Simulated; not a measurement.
A starting guess for Pt:

```yaml
crystal:
  lattice:
    - [0.00000, 1.96000, 1.96000]
    - [1.96000, 0.00000, 1.96000]
    - [1.96000, 1.96000, 0.00000]
  atoms:
    - { symbol: Pt, position: [0.00000, 0.00000, 0.00000] }
```

Question: What pressure does the unnamed program at the r²SCAN+D4 level (PAW) find here?

Answer: 1.9 GPa.

Question: Cell and atoms are relaxed under the start's symmetry. What changes?

Answer: The volume grows by 0.7 % and the energy changes by -1 meV/atom; space group Fm-3m. Structure at the end of this first relaxation, on a 14×14×14 k-mesh:
```yaml
crystal:
  lattice:
    - [0.00000, 1.96440, 1.96440]
    - [1.96440, 0.00000, 1.96440]
    - [1.96440, 1.96440, 0.00000]
  atoms:
    - { symbol: Pt, position: [0.00000, 0.00000, 0.00000] }
```

Symmetry was held in the r²SCAN+D4 relaxation. The run is not spin-polarised. The pairwise dispersion correction was not fitted to metals. Spin–orbit coupling is left out wherever it is not named.

Potentials: the earlier of the program's two PAW sets. The files were generated under PBE; for other functionals the program regenerates the frozen cores, and for LDA and PBEsol the local potential too.
